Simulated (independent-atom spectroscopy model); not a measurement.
# MgTiSiO₅: electron backscattering and penetration

Material: MgTiSiO₅, density 3.433 g/cm³ (from a DFT-relaxed cell). Monte Carlo simulation with 6000 electron tracks, free-atom Dirac elastic cross sections and the Joy-Luo stopping power; no straggling, secondaries or channelling.

Input settings:

```yaml
task: "sem"
elements: ["Mg", "Ti", "Si", "O"]
counts: [1, 1, 1, 5]
density: 3.433   # g/cm^3
beam_energy: [3, 10, 25]   # keV
tilt: 45   # deg
```

Beam tilt 45° from the normal.

```tsv
beam (keV)	backscatter coefficient	mean exit energy / beam energy	depth holding 99 % of tracks (nm)	median deposition depth (nm)	radius holding 90 % of exits (nm)
3	0.27	0.64	95	29	69
10	0.26	0.65	720	220	500
25	0.25	0.66	3500	1100	2400
```

Run: 1.0 s of CPU time on 1 thread of Intel(R) Xeon(R) Processor @ 2.60GHz (shared host), peak memory 0.87 GiB.
